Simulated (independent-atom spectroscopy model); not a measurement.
**X-ray reflectivity of MgF₂ / MoS₂ / SiC**

Model calculation of the specular X-ray reflectivity by Parratt recursion with Névot-Croce roughness and Henke factors; no beam divergence or background; θ is the grazing angle of incidence, not 2θ. Photon energy 6930.3 eV; layers from the top.

```
layer  density (g/cm³)  thickness (nm)  roughness of its top (nm)
 MgF₂              3.1            4.08                       0.35
 MoS₂              4.4            4.76                       0.67
  SiC             3.21       substrate                       0.38
```

(θ (°), log₁₀ R): (0.100, -0.01), (0.150, -0.01), (0.200, -0.02), (0.250, -0.03), (0.300, -0.11), (0.350, -0.67), (0.400, -1.01), (0.450, -1.34), (0.500, -1.69), (0.550, -2.10), (0.600, -2.58), (0.650, -3.22), (0.700, -3.70), (0.750, -3.41), (0.800, -3.17), (0.850, -3.07), (0.900, -3.05), (0.950, -3.11), (1.000, -3.21), (1.050, -3.35), (1.100, -3.52), (1.150, -3.68), (1.200, -3.79), (1.250, -3.83), (1.300, -3.82), (1.350, -3.80), (1.400, -3.79), (1.450, -3.82), (1.500, -3.88), (1.550, -3.99), (1.600, -4.14), (1.650, -4.33), (1.700, -4.58), (1.750, -4.85), (1.800, -5.05), (1.850, -5.05), (1.900, -4.94), (1.950, -4.84), (2.000, -4.78), (2.050, -4.78)

The reflectivity stays below one half from 0.35° on. Away from its ends the grid shows 3 minima deeper than 0.02 in log₁₀ R, and log₁₀ R is -4.8 at 2.05°.
